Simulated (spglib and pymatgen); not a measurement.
ZnS in R3m

Space group R3m, hexagonal axes (No. 160); a = b = 3.8756 Å, c = 169.5143 Å, α = β = 90.00°, γ = 120.00°

```csv
atom,site,symmetry,x,y,z
Zn,3a,3m,0.0000,0.0000,0.0000
Zn,3a,3m,0.0000,0.0000,0.9444
Zn,3a,3m,0.0000,0.0000,0.8889
Zn,3a,3m,0.0000,0.0000,0.8148
Zn,3a,3m,0.0000,0.0000,0.7407
Zn,3a,3m,0.0000,0.0000,0.6852
Zn,3a,3m,0.0000,0.0000,0.6297
Zn,3a,3m,0.0000,0.0000,0.5741
Zn,3a,3m,0.0000,0.0000,0.5185
Zn,3a,3m,0.0000,0.0000,0.4630
Zn,3a,3m,0.0000,0.0000,0.4260
Zn,3a,3m,0.0000,0.0000,0.3889
Zn,3a,3m,0.0000,0.0000,0.3148
Zn,3a,3m,0.0000,0.0000,0.2592
Zn,3a,3m,0.0000,0.0000,0.2037
Zn,3a,3m,0.0000,0.0000,0.1666
Zn,3a,3m,0.0000,0.0000,0.1111
Zn,3a,3m,0.0000,0.0000,0.0370
S,3a,3m,0.0000,0.0000,0.9861
S,3a,3m,0.0000,0.0000,0.9306
S,3a,3m,0.0000,0.0000,0.8750
S,3a,3m,0.0000,0.0000,0.8009
S,3a,3m,0.0000,0.0000,0.7269
S,3a,3m,0.0000,0.0000,0.6713
S,3a,3m,0.0000,0.0000,0.6158
S,3a,3m,0.0000,0.0000,0.5602
S,3a,3m,0.0000,0.0000,0.5047
S,3a,3m,0.0000,0.0000,0.4491
S,3a,3m,0.0000,0.0000,0.4121
S,3a,3m,0.0000,0.0000,0.3750
S,3a,3m,0.0000,0.0000,0.3009
S,3a,3m,0.0000,0.0000,0.2453
S,3a,3m,0.0000,0.0000,0.1898
S,3a,3m,0.0000,0.0000,0.1528
S,3a,3m,0.0000,0.0000,0.0972
S,3a,3m,0.0000,0.0000,0.0231
```

Decompose the zone-centre vibrations into irreducible representations and say which are IR or Raman active.

Point group 3m, 36 atoms in the primitive cell, 108 modes. Γ = 36A1 + 36E. Acoustic: A1 + E. IR active: 35A1 + 35E. Raman active: 35A1 + 35E. Silent: none. (Labels as in phonopy's character tables, standard setting.)

Structure: Materials Project mp-1200836, relaxed with DFT. By spglib and pymatgen, symprec 0.01 Å.
